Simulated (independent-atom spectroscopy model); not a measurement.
X-ray reflectivity of Rh / TiSi₂ / WS₂ / GaN

Calculated: specular X-ray reflectivity by Parratt recursion with Névot-Croce roughness and Henke factors; no beam divergence or background; θ is the grazing angle of incidence, not 2θ. Photon energy 10000 eV; layers from the top.

| layer | density (g/cm³) | thickness (nm) | roughness of its top (nm) |
| --- | --- | --- | --- |
| Rh | 11.05 | 14.7 | 0.84 |
| TiSi₂ | 3.48 | 4.01 | 0.71 |
| WS₂ | 6.89 | 2.81 | 0.73 |
| GaN | 6.15 | substrate | 0.87 |

| θ (°) | log₁₀ R |
| --- | --- |
| 0.09 | -0.01 |
| 0.13 | -0.02 |
| 0.17 | -0.03 |
| 0.21 | -0.04 |
| 0.25 | -0.05 |
| 0.29 | -0.08 |
| 0.33 | -0.13 |
| 0.37 | -0.28 |
| 0.41 | -0.91 |
| 0.45 | -1.77 |
| 0.49 | -1.19 |
| 0.53 | -1.37 |
| 0.57 | -2.11 |
| 0.61 | -3.06 |
| 0.65 | -2.15 |
| 0.69 | -2.10 |
| 0.73 | -2.42 |
| 0.77 | -3.13 |
| 0.81 | -3.73 |
| 0.85 | -3.22 |
| 0.89 | -3.08 |
| 0.93 | -3.16 |
| 0.97 | -3.43 |
| 1.01 | -4.05 |
| 1.05 | -5.08 |
| 1.09 | -4.03 |
| 1.13 | -3.76 |
| 1.17 | -3.84 |
| 1.21 | -4.23 |
| 1.25 | -5.29 |
| 1.29 | -5.08 |
| 1.33 | -4.52 |
| 1.37 | -4.47 |
| 1.41 | -4.71 |
| 1.45 | -5.32 |
| 1.49 | -6.42 |
| 1.53 | -5.59 |
| 1.57 | -5.35 |
| 1.61 | -5.46 |
| 1.65 | -5.82 |

The reflectivity stays below one half from 0.41° on. Away from its ends the grid shows 6 minima deeper than 0.02 in log₁₀ R, and log₁₀ R is -5.8 at 1.65°.
